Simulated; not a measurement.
CaO (zinc blende, F-43m), a = b = c = 5.179 Å, α = β = γ = 90.00°; the cell used has 2 atoms.

This is the PBEsol-relaxed structure.

Q: All from the unnamed program at the PBEsol level (PAW), unless another level is named. Give the electron effective mass.

A: 0.42 mₑ (isotropic).

Q: Predict the smallest direct gap on the standard path.

A: 3.93 eV.

Q: What about the HSE06 gap on the PBEsol cell?

A: 4.81 eV.

Q: What about the weight of the conduction-edge state by species (Voronoi cells)?

A: Ca 53 %, O 47 %.

Q: Give the conduction-band minimum.

A: at Γ.

The start of the workflow was typed in or built on a structure type; neither database checked (COD, Materials Project) lists it. It is not the phase usual at ambient conditions (space group No. 225). The PBEsol relaxation kept the symmetry of its start; phonons on a q-mesh show no instability.

Potentials: the earlier of the program's two PAW sets. The files were generated under PBE; for other functionals the program regenerates the frozen cores, and for LDA and PBEsol the local potential too.
